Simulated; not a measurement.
**Al3C8: balancing the decomposition**

Computed with an electronic-structure code, DFT PBE, scalar-relativistic, plane waves, PAW. Settings: cutoff 420 eV, Γ-centred meshes spaced at most about 0.3 Å⁻¹, and about 0.25 Å⁻¹ or finer for metals (2π included), Gaussian smearing. No spin polarisation.

Energies over the elements count from the elements' standard structures at the same level, with no fitted energy shifts.

All energies are static (0 K, no zero-point motion). Weakly bound directions are ill-defined at this level, which has no dispersion term (Al3C8 P6/mmm). In Al3C8 P6/mmm an odd number of electrons in the primitive cell allows no gap without spin; a larger cell or a magnetic state could open one. The reference form of C is held partly by dispersion forces, which this level lacks.

A trial structure of Al3C8 (reached from: Al between graphite sheets, stage 1; relaxed: space group P6/mmm (No. 191), a = 4.969 Å, c = 9.133 Å) has a formation energy of 0.325 eV/atom. It holds C–C nets (shortest 1.43 Å). At its composition the lowest mixture among the elements and 1 reference phase computed alike (others may be missing) consists of these:

```
       phase   source  ΔE_f (eV/atom)
   C (solid)  element           0.000
Al4C3 (R-3m)      COD          -0.089
```

Problem. Write the balanced decomposition and find its energy per atom, per formula unit and per mole of formula units.

Solution. Balancing Al and C gives 4 Al3C8 → 23 C + 3 Al4C3. The left side holds 44 atoms, and the products take 23/44 (C) and 21/44 (Al4C3) of them. The mixture therefore lies at 23/44 × (0.000) + 21/44 × (-0.089) = -0.042 eV/atom. The reaction energy is -0.042 − (0.325) = -0.367 eV/atom. Times 11 atoms that is -4.037 eV per Al3C8, and times 96.485 it is -390 kJ per mole of Al3C8. Decomposition is downhill, so the trial structure is unstable against this mixture.
